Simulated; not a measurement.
TaRu (CsCl type, Pm-3m), a = 3.139 Å, b = 3.139 Å, c = 3.139 Å, α = 90.00°, β = 90.00°, γ = 90.00°.

Relaxed with PBEsol.

**Question.** Decompose the optical modes at the zone centre into irreducible representations, and say which are infrared and Raman allowed.

**Answer.** Point group m-3m: Γ_opt = T1u. Infrared: T1u. Raman: none.

**Question.** Assign frequencies (DFPT, PBEsol (plane waves, PAW)).

**Answer.** T1u 146 cm⁻¹.

The workflow started from a Materials Project entry (that database holds measured and hypothetical structures alike); the Crystallography Open Database files this formula in space group No. 221, but the cells were not matched. Whether it is the stable phase at ambient conditions was not checked. The cell was relaxed with PBEsol under the symmetry of its start. At this level the phase is mechanically unstable. No spin polarisation was allowed. As this level gives no gap, phonon frequencies hold no LO–TO term and depend on the k-mesh and smearing (Fermi–Dirac, 0.1 eV here). Spin–orbit coupling is left out wherever it is not named.

Potentials: the later of the program's two PAW sets.
